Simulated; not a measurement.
With plane-wave PAW PBEsol, AlP in the hexagonal phase (P6_422; Al on 3c, P on 3d) relaxes to a = 3.821 Å, c = 8.633 Å. Its formation energy from the elements is -404 meV/atom, with no fitted shifts.

The Kohn–Sham gap is 0.84 eV (indirect). The valence maximum lies at Γ and the conduction minimum at M (3 equivalent valleys). HSE06 on the same cell gives 1.57 eV. The electron mass is 0.14, 0.40, 1.5 mₑ (principal values). The hole mass is 0.15, 8.0, 8.0 mₑ (principal values).

The bulk modulus is 95.7 GPa. The elastic constants imply a Debye temperature near 552 K. Perturbation theory gives ε∞ = 12.6 (xx = yy), 14.0 (zz). Letting the ions move raises it to ε0 = 21.8 (xx = yy), 18.0 (zz). Born charges are Al +2.70, P -2.70 e. Without the LO–TO term the highest mode at Γ lies at 468 cm⁻¹.

The start of the workflow was typed in or built on a structure type; neither database checked (COD, Materials Project) lists it. It is not the phase usual at ambient conditions (space group No. 216). Symmetry was held in the PBEsol relaxation; whether a distortion lowers the energy is not shown. Point labels and valley counts follow the cell and symmetry of the run, lower than the named group. The references are the lowest solids computed at this level, not always the standard phases.

Potentials: the earlier of the program's two PAW sets. The files were generated under PBE; for other functionals the program regenerates the frozen cores, and for LDA and PBEsol the local potential too.
